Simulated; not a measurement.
According to plane-wave PAW PBE, NbCuN₂ in the trigonal phase (R-3m; Nb on 3b, Cu on 3a, N on 6c) relaxes to a = 3.154 Å, c = 17.485 Å. Nb has 6 nearest neighbours from 2.11 Å (octahedral); Cu has 2 nearest neighbours from 1.85 Å (linear). Against the elements it lies at -0.41 eV/atom, with no fitted shifts.

The Kohn–Sham gap is 0.24 eV (indirect). The valence maximum lies at T and the conduction minimum at L (3 equivalent valleys). Electrons at the band edge weigh 0.15, 0.34, 1.1 mₑ (principal values). The magnetic state found is non-magnetic (starting moments vanished).

The bulk modulus is 193 GPa.

The start of the workflow was typed in or built on a structure type; neither database checked (COD, Materials Project) lists it. Whether it is the stable phase at ambient conditions was not checked. The PBE relaxation kept the symmetry of its start; its stability against distortions is not shown here. The workflow began spin-polarised and lost its moments. The references are the lowest solids computed at this level, not always the standard phases (solids in place of the gases). Scalar-relativistic: spin–orbit coupling is off unless named, which matters more the heavier the elements.

Potentials: the later of the program's two PAW sets.
